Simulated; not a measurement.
InI (space group Cmcm)

```
CELL_PARAMETERS angstrom
      2.37114    -6.23074     0.00000
      2.37114     6.23074     0.00000
      0.00000     0.00000     4.68671
ATOMIC_POSITIONS crystal
  In 0.40219 0.59781 0.75000
  In 0.59781 0.40219 0.25000
  I  0.14513 0.85487 0.75000
  I  0.85487 0.14513 0.25000
```

E(V) scan at fixed shape, V₀ the volume above. The atoms relax within the cell's symmetry.

All values below come from PBEsol (plane waves to 420 eV, PAW, scalar-relativistic). k mesh 8×8×7 (Γ-centred), Fermi-Dirac smearing 0.05 eV. The energy includes the smearing's −TS. Compression counts positive. With the shape held, the modulus is that of even scaling; a crystal free to change shape is softer. InI was relaxed with its symmetry unable to fall. Spin-orbit coupling is left out, though I is heavy. The zero of ΔE is the relaxed starting cell.

```csv
V (Å³/cell),ΔE (eV/atom),P (GPa)
130.17,0.0095,1.57
132.25,0.0052,1.12
134.33,0.0022,0.71
136.41,0.0005,0.33
138.48,0.0000,0.00
140.56,0.0005,-0.30
142.64,0.0019,-0.57
144.71,0.0041,-0.80
146.79,0.0071,-1.02
```

What the scan shows:

| Item | Result |
|---|---|
| Pressure at the smallest volume | 1.57 GPa |
| Energy cost of the largest compression | 9.5 meV/atom |
| Energy cost of the largest expansion | 7.1 meV/atom |
| Bulk modulus at fixed cell shape B₀ (third-order Birch-Murnaghan fit) | 21.1 GPa |
| Pressure derivative B₀′ (fit) | 6.3 |
| Equilibrium volume of the fit | 34.62 Å³/atom |
| Pressure for 5 % compression (fit) | 1.3 GPa |

(A scan under strain: stresses follow from slopes of the energy per volume, elastic moduli from its curvatures.)
